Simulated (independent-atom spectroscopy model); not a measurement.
Simulated ion backscattering from a thin film (Rutherford cross sections with L'Ecuyer screening, mean atomic weights, no energy loss or resonances); ideal resolution, and atoms about as light as the ion give no peak. Conditions: 2 MeV ⁴He ions, scattering angle 120°.

**Question.** Every element of the compound shows at least one peak. Which elements are present, and in what ratio?

```
energy (keV)  relative intensity
         825                 9.3
        1555               100.0
```

In this model the signal per atom, relative to the largest, is 0.0928 for the peak at 825, 1.00 for the peak at 1555.

**Answer.** TiN. Assignments: 825 N, 1555 Ti. Intensity over signal per atom gives N 9.3/0.0928 ≈ 100, Ti 100.0/1.00 ≈ 100, in the ratio 1 : 1.
